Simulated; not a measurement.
LiBr:
```
LiBr
1.0
    0.00000     2.74004     2.74004
    2.74004     0.00000     2.74004
    2.74004     2.74004     0.00000
Li Br
1 1
Direct
  0.00000   0.00000   0.00000
  0.50000   0.50000   0.50000
```

Relaxed with r²SCAN. Special points in fractions of this cell's reciprocal vectors: Γ (0.000, 0.000, 0.000); X (0.500, 0.000, 0.500); U (0.625, 0.250, 0.625); K (0.375, 0.375, 0.750); L (0.500, 0.500, 0.500); W (0.500, 0.250, 0.750).

### Question
List the band energies nearest the valence-band maximum at these points for the unnamed program at the r²SCAN with spin–orbit coupling level (PAW).

### Answer
In eV from the valence-band maximum; about four levels below and three above (degenerate sets whole), none deeper than 8.9 eV; points with the same levels are listed once.

```
k                    below                              above
-  -----------------------  ---------------------------------
Γ      0.00 0.00 0.00 0.00  5.70 5.70 11.06 11.06 11.06 11.06
X  -1.48 -1.48 -1.20 -1.20                6.84 6.84 7.55 7.55
U  -2.06 -2.06 -1.04 -1.04                7.23 7.23 9.33 9.33
L  -0.62 -0.62 -0.29 -0.29                6.24 6.24 8.74 8.74
W  -2.25 -2.25 -1.32 -1.32                8.67 8.67 9.34 9.34
```

Space group Fm-3m (rock salt). Symmetry was held in the r²SCAN relaxation; phonons on a q-mesh show no instability.

Potentials: the later of the program's two PAW sets.
